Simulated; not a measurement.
## Hf3AlN and its competing phases

All numbers below come from DFT PBE, scalar-relativistic, plane waves, PAW. Settings: cutoff 420 eV, Γ-centred meshes spaced at most about 0.3 Å⁻¹, and about 0.25 Å⁻¹ or finer for metals (2π included), Gaussian smearing. No spin polarisation.

Energies over the elements count from the elements' standard structures at the same level (N₂ as a molecule), with no fitted energy shifts.

All energies are static (0 K, no zero-point motion). These runs have no spin–orbit coupling, which can matter for Hf.

The competitors are the elements and 15 reference phases of this chemical system (from databases or known types, among them AlN, Hf2Al, Hf2Al3, Hf2N, Hf3Al, Hf3AlN, Hf3N2, Hf3N4), relaxed at the same level; other known phases may be missing.

The candidate was reached from: random cell.

```
Hf Al N
1.0
     2.66348    1.53776    5.00633
    -2.66348    1.53776    5.00633
     0.00000   -3.07552    5.00633
Hf Al N
3 1 1
Cartesian
  0.0000 1.5378 5.0063
  -1.3317 -0.7689 5.0063
  1.3317 -0.7689 5.0063
  0.0000 0.0000 7.5095
  0.0000 0.0000 0.0000
```

Problem. Is it stable, and against what?

Solution. Not the lowest form: another structure of the same formula lies lower. Its formation energy is 1.190 eV/atom. The lowest competing phase at this composition is this:

```csv
phase,space group,source,share of atoms,ΔE_f (eV/atom)
Hf3AlN,Cmcm (No. 63),Materials Project,1.0000,-0.930
```

The candidate lies 2.12 eV/atom above this phase. The candidate matches no cell in the subsets of the Crystallography Open Database and the Materials Project at hand. A phase this far over the hull is unlikely to be made.
